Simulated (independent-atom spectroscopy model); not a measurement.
Calculated for a thin film: kinematic factor at the mean atomic weight, Rutherford cross section in the laboratory frame with L'Ecuyer screening, area = atoms × cross section. Energy loss, isotope splitting and nuclear resonances are left out, resolution is ideal, and atoms about as light as the ion give no peak. Conditions: 2.3 MeV ⁴He ions, scattering angle 150°.

Problem. Which composition gives this spectrum?

```csv
energy (keV),relative intensity
1346,5.5
1984,55.7
2069,100.0
```

In this model the signal per atom, relative to the largest, is 0.0549 for the peak at 1346, 0.557 for the peak at 1984, 1.00 for the peak at 2069.

A. PrSi₂Ru₂
B. Pr₂Si₂Ru
C. PrSi₂Ru
D. PrSiRu

Solution. D. Assignments: 1346 Si, 1984 Ru, 2069 Pr. Intensity over signal per atom gives Si 5.5/0.0549 ≈ 100, Ru 55.7/0.557 ≈ 100, Pr 100.0/1.00 ≈ 100, in the ratio 1 : 1 : 1.
